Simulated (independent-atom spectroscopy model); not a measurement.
Fe₂CoSe₄: photoelectron survey

Material: Fe₂CoSe₄, density 7.036 g/cm³ (from a DFT-relaxed cell). Peak areas are calculated for a homogeneous solid (computed cross sections, dipole angular factors, TPP-2M paths, tabulated binding energies of the elements, no chemical shifts). The TPP-2M gap parameter is set to 0, which shortens the paths if the solid is an insulator. At this photon energy non-dipole terms are ignored and TPP-2M is extrapolated. Listed are full shells bound by more than 14 eV, with kinetic energy above 150 eV and area above 1 % of the strongest (a doublet is listed only if both partners pass the cuts on binding and kinetic energy, and then whole if its stronger partner passes 1 %); Auger lines and the 2s levels of N, O and F are left out, and shallow levels are bands in real solids.

Conditions: photon energy 5414.7 eV, 60° between source and analyser.

```
binding energy (eV)  assignment  relative intensity
               52.7       Fe 3p                 3.2
               54.6    Se 3d5/2                 1.8
               55.5    Se 3d3/2                 1.3
               58.9    Co 3p3/2                 1.3
               59.9    Co 3p1/2                0.68
               91.3       Fe 3s                 3.9
              101.0       Co 3s                 2.2
              160.7    Se 3p3/2                16.2
              166.5    Se 3p1/2                 8.8
              229.6       Se 3s                18.0
              706.8    Fe 2p3/2                15.2
              719.9    Fe 2p1/2                 8.1
              778.1    Co 2p3/2                 9.1
              793.2    Co 2p1/2                 4.8
              844.6       Fe 2s                24.2
              925.1       Co 2s                13.3
             1433.9    Se 2p3/2               100.0
             1474.3    Se 2p1/2                53.9
             1652.0       Se 2s                86.3
```

Q: How do the shares of the listed intensity compare with the atomic fractions?

A: Se: 76.9 % of the intensity, 57.1 % of the atoms; Fe: 14.7 % of the intensity, 28.6 % of the atoms; Co: 8.4 % of the intensity, 14.3 % of the atoms. Subshell cross sections and mean free paths differ from peak to peak.
